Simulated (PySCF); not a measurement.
**Data sheet of C2H6FISi (SMILES C[Si](C)(F)I)**

**Molecular properties.** Dipole moment: 2.53 D (B3LYP/def2-TZVP, PySCF) [1]. Dipole moment: 2.48 D (PBE/def2-TZVP, PySCF) [1]. Highest occupied level: -7.33 eV (B3LYP/def2-TZVP, PySCF) [1]. Highest occupied level: -6.43 eV (PBE/def2-TZVP, PySCF) [1]. Mean static polarisability: 80.2 bohr³ (B3LYP/def2-TZVP, PySCF) [1]. Mean static polarisability: 82.8 bohr³ (PBE/def2-TZVP, PySCF) [1]. Orbital gap: 7.05 eV (B3LYP/def2-TZVP, PySCF) [1]. Orbital gap: 5.52 eV (PBE/def2-TZVP, PySCF) [1].

[1] gas phase, geometry B3LYP-D3(BJ)/def2-SVP.

Levels differ between rows, so values are not all on one footing.
